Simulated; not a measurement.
## Fe3Pt2: competing structures

All numbers below come from an electronic-structure code, DFT PBE, scalar-relativistic, plane waves, PAW. Settings: cutoff 420 eV, Γ-centred meshes spaced at most about 0.3 Å⁻¹, and about 0.25 Å⁻¹ or finer for metals (2π included), Gaussian smearing. Spin is collinear.

Energies over the elements count from the elements' standard structures at the same level, with no fitted energy shifts.

All energies are static (0 K, no zero-point motion). Only the structures computed here compete, so a lower one can exist. The k mesh leaves some 4 meV/atom of noise in the energy of each metallic cell. These runs have no spin–orbit coupling, which can matter for Pt. The magnetic state reached may not be the lowest.

Invented guesses were relaxed alike, and ends that match in structure, energy and magnetic state were merged. ΔE counts from the first row. Coordination counts all near atoms (those within 1.25 times the shortest distance at each site; a slash parts the counts of unlike sites). The ends were matched against large subsets of the Crystallography Open Database and the Materials Project, so a missing match doesn't prove that a structure is unreported.

```csv
#,reached from,type and space group,atoms,Å³/atom,coordination,ΔE (meV/atom),gap on mesh (eV),moments,in databases,checks
1,Fe and Pt ordered on fcc sites,I4/mmm (No. 139),5,13.7,"Fe 12, Pt 12",0,0.00,"parallel, 2.9 μB",no match,-
2,Fe and Pt ordered on bcc sites,R-3m (No. 166),5,13.8,"Fe 8/14, Pt 14",44,0.00,"parallel, 2.9 μB",no match,no imaginary mode at Γ (other wave vectors untested)
3,Fe and Pt ordered on hcp sites,P-6m2 (No. 187),10,13.8,"Fe 12, Pt 12",119,0.00,"parallel, 2.9 μB",no match,-
4,Fe and Pt ordered on fcc sites,R-3m (No. 166),5,13.8,"Fe 12, Pt 12",124,0.00,"parallel, 2.8 μB",no match,-
```

The lowest: Space group I4/mmm (No. 139), tetragonal, a = 2.712 Å, c = 18.630 Å. Around Fe on a site of symmetry 4/mmm lie 8 Pt at 2.70 Å and 4 Fe at 2.71 Å; Fe on a site of symmetry 4mm has 8 Fe at 2.60–2.71 Å and 4 Pt at 2.68 Å; Pt has 8 Fe at 2.68–2.70 Å and 4 Pt at 2.71 Å. Its energy over the elements is −0.15 eV/atom. A negative formation energy is needed for stability but isn't enough: competing phases decide. An observed structure of this formula, if there is one, may be missing.

```cif
data_structure
_symmetry_space_group_name_H-M 'P 1'
_symmetry_Int_Tables_number 1
_cell_length_a 9.5105
_cell_length_b 9.5105
_cell_length_c 9.5105
_cell_angle_alpha 163.604
_cell_angle_beta 163.604
_cell_angle_gamma 23.268
_cell_volume 68.53
loop_
_atom_site_label
_atom_site_type_symbol
_atom_site_fract_x
_atom_site_fract_y
_atom_site_fract_z
_atom_site_occupancy
Fe1 Fe 0.00000 0.00000 0.00000 1
Fe2 Fe 0.20276 0.20276 0.00000 1
Fe3 Fe 0.79724 0.79724 0.00000 1
Pt1 Pt 0.60235 0.60235 0.00000 1
Pt2 Pt 0.39765 0.39765 0.00000 1
```

The second: Space group R-3m (No. 166), trigonal, a = 4.279 Å, c = 13.073 Å. Around Fe on a site of symmetry -3m lie 6 Fe at 2.65 Å and 8 Pt at 2.79–2.93 Å; Fe on a site of symmetry 3m has 1 Fe at 2.45 Å, 4 Pt at 2.52–2.55 Å, 3 Fe at 2.65 Å, 3 Pt at 3.08 Å and 3 Fe at 3.12 Å; around Pt lie 4 Fe at 2.52–2.55 Å, 3 Pt at 2.75 Å and 7 Fe at 2.79–3.08 Å. Counting all near atoms, the first has Fe 12, Pt 12 and the second has Fe 8/14, Pt 14. Shaken at random and relaxed again, row 2 came back. Cells without such a test can be saddle points. Some candidate types were left out of the draw beforehand, so a known form may be missing.
